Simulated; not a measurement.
A scan (energy against volume; even scaling of the relaxed cell, symmetry kept) gave these values. These are PBEsol (plane waves to 420 eV, PAW, scalar-relativistic) values and carry that method's errors.

| Item | Value |
|---|---|
| Bulk modulus at fixed cell shape B₀ (third-order Birch-Murnaghan fit) | 146 GPa |
| Pressure derivative B₀′ (fit) | 4.8 |
| Equilibrium volume of the fit | 14.01 Å³/atom |

**Question.** Of these crystals, all scanned alike, which one is it?
A. MgTe (wurtzite)
B. NbSi₂ (CrSi2 type, space group P6_222)
C. CoGe₂ (space group Cmce)
D. WC (WC type, space group P-6m2)

**Answer.** C, CoGe₂ (space group Cmce). The others have, for the bulk modulus at fixed cell shape: MgTe 36.1 GPa, NbSi2 188 GPa, WC 410 GPa

All were relaxed with their symmetry unable to fall. At this level CoGe2 is a metal, its bands overlapping by 0.33 eV. CoGe2 is run without spin polarisation. NbSi2 is run without spin polarisation. Spin-orbit coupling is left out. This structure of CoGe2 comes from the Materials Project and wasn't matched to a measured cell, so whether it has been observed is unchecked. WC is run without spin polarisation. With the shape held, the modulus is that of even scaling; a crystal free to change shape is softer.

(A scan under strain: stresses follow from slopes of the energy per volume, elastic moduli from its curvatures.)
